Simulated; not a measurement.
BaCuTeF:
```
CELL_PARAMETERS angstrom
      4.41957     0.00000     0.00000
      0.00000     4.41957     0.00000
      0.00000     0.00000     9.42636
ATOMIC_POSITIONS crystal
  Ba 0.00000 0.50000 0.65671
  Ba 0.50000 0.00000 0.34329
  Cu 0.00000 0.00000 0.00000
  Cu 0.50000 0.50000 0.00000
  Te 0.50000 0.00000 0.84020
  Te 0.00000 0.50000 0.15980
  F  0.50000 0.50000 0.50000
  F  0.00000 0.00000 0.50000
```

Relaxed with r²SCAN.

Task: Give charges and volumes of the independent atoms from Bader basins, the unnamed program at the r²SCAN level (PAW).

Result: 

```csv
atom,Bader charge (e),Bader volume (Å³)
Ba1,+1.56,25.0
Cu3,+0.22,15.7
Te5,-0.92,36.2
F7,-0.86,15.1
```

Space group P4/nmm. The workflow started from a Materials Project entry (that database holds measured and hypothetical structures alike); the Crystallography Open Database copy checked does not list it. Whether it is the stable phase at ambient conditions was not checked. The r²SCAN relaxation kept the symmetry of its start; whether a distortion lowers the energy is not shown. The run is not spin-polarised. No Hubbard U is applied. Spin–orbit coupling is left out wherever it is not named.

Potentials: the later of the program's two PAW sets.
